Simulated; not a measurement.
An input:

Input:
```yaml
crystal:
  lattice:
    - [3.1009406946, 0.0, 0.0]
    - [-1.5504703473, 2.6854934172, 0.0]
    - [0.0, 0.0, 3.3258205742]
  atoms:
    - { symbol: Nb, position: [0.0, 0.0, 0.0] }
    - { symbol: B, position: [0.3333333333, 0.6666666667, 0.5] }
    - { symbol: B, position: [0.6666666667, 0.3333333333, 0.5] }
kpoints:
  mp_grid: { grid: [15, 15, 12] }
  band_path:
    path:
      - [[0.0, 0.0, 0.0], [0.5, 0.0, 0.0], [0.3333333333, 0.3333333333, 0.0], [0.0, 0.0, 0.0], [0.0, 0.0, 0.5], [0.5, 0.0, 0.5], [0.3333333333, 0.3333333333, 0.5], [0.0, 0.0, 0.5]]  # Γ-M-K-Γ-A-L-H-A
      - [[0.5, 0.0, 0.5], [0.5, 0.0, 0.0]]  # L-M
      - [[0.3333333333, 0.3333333333, 0.5], [0.3333333333, 0.3333333333, 0.0]]  # H-K
    npoints: 12
hamiltonian:
  xc: r2scan
  pseudopotentials: { kind: paw }
scf:
  n_extra_bands: 8
  convergence: { dr2_threshold: 0.0000000001 }
  occupations: { method: gaussian, width: 0.05 }
checkpoint: { write: metal.run }
output:
  forces: true
  stress: true
  eigenvalues: true
  cutoff_correction: 700 eV
  dos:
    e_range: [-15.0, 12.0]
    de: 0.05
    nscf_kmesh: { grid: [23, 23, 19] }
    projected: { site_lists: { cell: [B, Nb] } }
```

How many symmetry operations and irreducible k-points will the run report?

24 operations, 189 of 2700 k-points.

With a cutoff of 500 eV, how many plane waves at Γ?

721.

It took around 40 core-seconds (rough) on shared server cores.

Space group P6/mmm. The workflow started from a Materials Project entry (that database holds measured and hypothetical structures alike); the Crystallography Open Database files this formula in space group No. 191, but the cells were not matched. Whether it is the stable phase at ambient conditions was not checked. Symmetry was held in the r²SCAN relaxation; its stability against distortions is not shown here. The run is not spin-polarised.

Potentials: the later of the program's two PAW sets.

The program is a plane-wave DFT code.
